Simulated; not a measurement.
BaO2:
```cif
data_Ba2O4
_chemical_formula_sum 'Ba2 O4'
_space_group_name_H-M_alt 'I4/mmm'
_space_group_IT_number 139
_space_group_name_Hall '-I 4 2'
_cell_length_a 3.83547
_cell_length_b 3.83547
_cell_length_c 6.92261
_cell_angle_alpha 90.000
_cell_angle_beta 90.000
_cell_angle_gamma 90.000
loop_
_atom_site_label
_atom_site_type_symbol
_atom_site_symmetry_multiplicity
_atom_site_Wyckoff_symbol
_atom_site_fract_x
_atom_site_fract_y
_atom_site_fract_z
_atom_site_occupancy
Ba1 Ba 2 a 0.00000 0.00000 0.00000 1
O1 O 4 e 0.00000 0.00000 0.39227 1
```
(The calculation used a cell of 3 atoms; values per cell refer to that cell.)

Relaxed at zero pressure with PBE (plane waves, PAW).

Q: The volume is raised by 9 % and shape and atoms relax at that volume. What pressure results, and how do the axes share the change?

A: -4.3 GPa; a 1.8 %, b 1.8 %, c 5.2 %; the energy rises by 23 meV/atom.

Q: The gap sampled on the k-mesh is 2.31 eV before. And after?

A: 2.37 eV.

Q: Give the new structure.

A: 
Space group I4/mmm (No. 139); a = 3.904 Å, b = 3.904 Å, c = 7.284 Å, α = 90.00°, β = 90.00°, γ = 90.00°

| atom | site | symmetry | x | y | z |
|---|---|---|---|---|---|
| Ba | 2a | 4/mmm | 0.0000 | 0.0000 | 0.0000 |
| O | 4e | 4mm | 0.0000 | 0.0000 | 0.3968 |

The phase is kept; no other phase was compared at this pressure.

The workflow started from an entry of the Crystallography Open Database (COD). Whether it is the stable phase at ambient conditions was not checked. The PBE relaxation kept the symmetry of its start; its stability against distortions is not shown here. Spin–orbit coupling is left out wherever it is not named.

Potentials: the later of the program's two PAW sets.
